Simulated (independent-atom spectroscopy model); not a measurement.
# Ta₂O₅: microprobe k-ratios

Material: Ta₂O₅, density 8.2 g/cm³ (nominal value). k-ratios are calculated against notional pure-element standards by Monte Carlo with 8000 tracks; absorption is included, secondary fluorescence is not, and H to Be give no line. Absorption of lines under 1 keV comes from tables that are poor there, so their k-ratios are uncertain by tens of per cent; lines near an edge of the matrix are ill-defined too.

Beam 5 keV at normal incidence, take-off angle 52.5°.

| line | mass share (%) | k-ratio | k / mass fraction | escaping fraction | mean depth (nm) |
| --- | --- | --- | --- | --- | --- |
| Ta Mα | 81.9 | 0.690 | 0.84 | 0.96 | 35 |
| O Kα | 18.1 | 0.230 | 1.27 | 0.76 | 42 |

Run: 0.19 s of CPU time on 1 thread of Intel(R) Xeon(R) Processor @ 2.60GHz (shared host), peak memory 0.87 GiB. The time includes the standards where they had not yet been cached.
